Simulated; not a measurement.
SrIr2 (cubic Laves (MgCu2 type), Fd-3m) under volume change, PBE (plane waves, PAW), scaled uniformly.

| V (Å³/atom) | E − E(relaxed) (meV/atom) | P (GPa) |
|---|---|---|
| 17.620 | 86.9 | 17.49 |
| 18.201 | 36.3 | 10.62 |
| 18.782 | 8.5 | 4.85 |
| 19.363 | 0.0 | 0.00 |
| 19.943 | 7.6 | -4.08 |
| 20.524 | (withheld) | (withheld) |
| 21.105 | (withheld) | (withheld) |

Problem. Fill in the missing entries.

Solution. 
- 20.524, E − E(relaxed) (meV/atom): 28.8
- 20.524, P (GPa): -7.49
- 21.105, E − E(relaxed) (meV/atom): 61.3
- 21.105, P (GPa): -10.35

Problem. What does a third-order Birch–Murnaghan fit give for V₀, B₀ and B′?

Solution. V₀ = 19.36 Å³/atom, B₀ = 148 GPa, B′ = 4.8.

The workflow started from an entry of the Crystallography Open Database (COD). Whether it is the stable phase at ambient conditions was not checked. The cell was relaxed with PBE under the symmetry of its start; whether a distortion lowers the energy is not shown. The run is not spin-polarised. Spin–orbit coupling is left out wherever it is not named.

Potentials: the later of the program's two PAW sets.
